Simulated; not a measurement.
K3V3O8 in space group P-3m1 (No. 164; Pearson symbol hP14) under volume change, the unnamed program at the r²SCAN level (PAW), shape and atoms relaxed at each volume.

```json
[
 {"V (Å³/atom)": "13.147", "E − E(relaxed) (meV/atom)": "26.1", "P (GPa)": "7.07", "gap on the k-mesh (eV)": "0.52"},
 {"V (Å³/atom)": "13.581", "E − E(relaxed) (meV/atom)": "10.9", "P (GPa)": "4.28", "gap on the k-mesh (eV)": "0.57"},
 {"V (Å³/atom)": "14.014", "E − E(relaxed) (meV/atom)": "2.6", "P (GPa)": "1.95", "gap on the k-mesh (eV)": "0.61"},
 {"V (Å³/atom)": "14.448", "E − E(relaxed) (meV/atom)": "0.0", "P (GPa)": "0.01", "gap on the k-mesh (eV)": "0.65"},
 {"V (Å³/atom)": "14.881", "E − E(relaxed) (meV/atom)": "2.2", "P (GPa)": "-1.61", "gap on the k-mesh (eV)": "0.68"},
 {"V (Å³/atom)": "15.315", "E − E(relaxed) (meV/atom)": "8.4", "P (GPa)": "-2.92", "gap on the k-mesh (eV)": "0.71"}
]
```

Q: What does a third-order Birch–Murnaghan fit give for V₀, B₀ and B′?

A: V₀ = 14.45 Å³/atom, B₀ = 58.6 GPa, B′ = 5.2.

Q: How does the gap respond to pressure near equilibrium?

A: dE_g/d ln V ≈ 1.2 eV, so dE_g/dP = −(dE_g/d ln V)/B₀ ≈ -20 meV/GPa (for the gap sampled on this mesh).

The workflow started from a Materials Project entry (that database holds measured and hypothetical structures alike); the Crystallography Open Database copy checked does not list it. Whether it is the stable phase at ambient conditions was not checked. Symmetry was held in the r²SCAN relaxation; whether a distortion lowers the energy is not shown. The final state is ferromagnetic, the only order run, not a proven ground state. Other orbital occupations within this spin state were not tried. No Hubbard U is applied.

Potentials: the later of the program's two PAW sets.
